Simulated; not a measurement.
Q: Each is relaxed and computed with PBEsol (plane waves, PAW). Which is the only one with a gap?
(A) InGaAs2, R3m (In on 3a, Ga on 3a, As on 3a, As on 3a)
(B) In2GaAs3, I-4m2 (In on 4e, Ga on 2a, As on 2d, As on 4f)
(C) GaAs, P4_2/mnm (Ga on 4g, As on 4f)
(D) Ga2BiAs, R3m (Ga on 3a, Ga on 3a, Bi on 3a, As on 3a)

A: C, GaAs, P4_2/mnm (Ga on 4g, As on 4f). GaAs: gap 0.48 eV; InGaAs2: metal; In2GaAs3: metal; Ga2BiAs: metal. These are PBEsol's verdicts: it underestimates gaps, and (In,Ga)As alloys, which it makes metals here, are semiconductors in experiment. Typed or built starts, not in the databases checked: GaAs, P4_2/mnm (Ga on 4g, As on 4f). Not the usual ambient phase: GaAs, P4_2/mnm (Ga on 4g, As on 4f). Standing as an ambient phase not checked: InGaAs2, R3m (In on 3a, Ga on 3a, As on 3a, As on 3a); In2GaAs3, I-4m2 (In on 4e, Ga on 2a, As on 2d, As on 4f); Ga2BiAs, R3m (Ga on 3a, Ga on 3a, Bi on 3a, As on 3a). Perhaps ordered models of mixed-site phases: InGaAs2, R3m (In on 3a, Ga on 3a, As on 3a, As on 3a); In2GaAs3, I-4m2 (In on 4e, Ga on 2a, As on 2d, As on 4f). All cells were relaxed under the symmetry of their starts (and spin orders); stability against distortions was not tested throughout. Scalar-relativistic: spin–orbit coupling is off unless named, which matters more the heavier the elements.

Potentials: the later of the program's two PAW sets.
